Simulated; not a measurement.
This cell of Si (space group Ia-3) is off equilibrium:

```
CELL_PARAMETERS angstrom
     -6.65864     6.65864     6.65864
      3.32932    -3.32932     3.32932
      3.32932     3.32932    -3.32932
ATOMIC_POSITIONS crystal
  Si 0.08831 0.20145 0.19613
  Si 0.61464 0.20445 0.20977
  Si 0.24618 0.01751 0.29760
  Si 0.75382 0.98249 0.29650
  Si 0.15929 0.51975 0.02220
  Si 0.63776 0.48025 0.97780
  Si 0.00313 0.30311 0.52287
  Si 0.49687 0.29099 0.47713
  Si 0.40689 0.80251 0.81039
  Si 0.89016 0.79158 0.78371
  Si 0.25240 0.99433 0.70106
  Si 0.74760 0.00567 0.70484
  Si 0.35501 0.49546 0.00177
  Si 0.84794 0.50454 0.99823
  Si 0.99900 0.69913 0.49923
  Si 0.50100 0.70677 0.50077
```

These are PBE (plane waves to 420 eV, PAW, scalar-relativistic) values and carry that method's errors. k mesh 5×10×10 (Γ-centred), Fermi-Dirac smearing 0.05 eV. Stress and pressure are positive under compression. With partly filled bands, energies and forces of such displacements shift with the k mesh and the smearing. Si was relaxed with its symmetry unable to fall. This is one of several known forms of Si; the measured ambient cells at hand have space group No. 227.

Question: What forces act on the atoms (eV/Å, Cartesian)?

Answer: 
| atom | Fx | Fy | Fz |
|---|---|---|---|
| Si1 | -0.104 | 0.250 | 0.228 |
| Si2 | 0.188 | -0.284 | -0.122 |
| Si3 | -0.233 | 0.246 | -0.092 |
| Si4 | 0.199 | -0.163 | 0.062 |
| Si5 | -0.147 | -0.179 | -0.202 |
| Si6 | 0.190 | 0.228 | 0.116 |
| Si7 | -0.215 | -0.220 | 0.091 |
| Si8 | 0.166 | 0.164 | -0.086 |
| Si9 | -0.032 | -0.203 | -0.084 |
| Si10 | -0.003 | 0.206 | 0.063 |
| Si11 | 0.096 | -0.098 | 0.012 |
| Si12 | -0.112 | 0.046 | 0.036 |
| Si13 | 0.084 | -0.121 | -0.005 |
| Si14 | -0.076 | 0.103 | 0.006 |
| Si15 | 0.021 | 0.005 | 0.033 |
| Si16 | -0.023 | 0.020 | -0.056 |

(For displaced atoms, the force is minus the slope of the energy, and its curvature is a force constant, which sets phonon frequencies.)
